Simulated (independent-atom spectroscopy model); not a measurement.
# Cs₂ScTlBr₆: ion backscattering

Material: Cs₂ScTlBr₆, density 4.067 g/cm³ (from a DFT-relaxed cell). Simulated ion backscattering from a thin film (Rutherford cross sections with L'Ecuyer screening, mean atomic weights, no energy loss or resonances); ideal resolution, and atoms about as light as the ion give no peak.

Conditions: 2 MeV ⁴He ions, scattering angle 120°.

| energy (keV) | assignment | relative intensity | kinematic factor | cross section (b/sr) |
| --- | --- | --- | --- | --- |
| 1530 | Sc | 6.0 | 0.7650 | 1.00 |
| 1721 | Br | 100.0 | 0.8603 | 2.80 |
| 1827 | Cs | 82.1 | 0.9136 | 6.89 |
| 1886 | Tl | 88.4 | 0.9429 | 14.8 |
